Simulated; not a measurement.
# Is this Cd4Se stable against decomposition?

These are results of an electronic-structure code, DFT PBE, scalar-relativistic, plane waves, PAW, not measurements. All cells share a 420 eV cutoff and Γ-centred k meshes spaced at most about 0.3 Å⁻¹ (about 0.25 or finer for metals, 2π included). No spin polarisation.

The zero of energy is the elements' standard structures at the same level; no fitted shifts are applied.

These are static total energies at zero pressure. The reference form of Se is held partly by dispersion forces, which this level lacks.

The competitors are the elements and 2 reference phases of this chemical system (from databases or known types: CdSe, CdSe2), relaxed at the same level; other known phases may be missing.

The candidate was reached from: MnGa4 type (Im-3m).

```
Cd Se
1.0
    -3.31016    3.31016    3.31016
     3.31016   -3.31016    3.31016
     3.31016    3.31016   -3.31016
Cd Se
4 1
Direct
  0.00000 0.00000 0.50000
  0.00000 0.50000 0.00000
  0.50000 0.00000 0.00000
  0.50000 0.50000 0.50000
  0.00000 0.00000 0.00000
```

The lowest competing mixture at this composition:

```json
{"phase": "Cd", "space group": "-", "source": "element", "share of atoms": "0.6000", "ΔE_f (eV/atom)": "-0.0026"}
{"phase": "CdSe", "space group": "F-43m (No. 216)", "source": "Materials Project", "share of atoms": "0.4000", "ΔE_f (eV/atom)": "-0.633"}
```

The lowest database cell of Cd (-0.0026) lies slightly below the reference, hence the non-zero entry.

Problem. What are the hull's energy here, the candidate's formation energy and its margin?

Solution. The hull lies at -0.255 eV/atom, the weighted sum of the last column. The candidate has 0.202 eV/atom, which is 0.46 eV/atom above it. The candidate matches no cell in the subsets of the Crystallography Open Database and the Materials Project at hand. A phase this far over the hull is unlikely to be made.
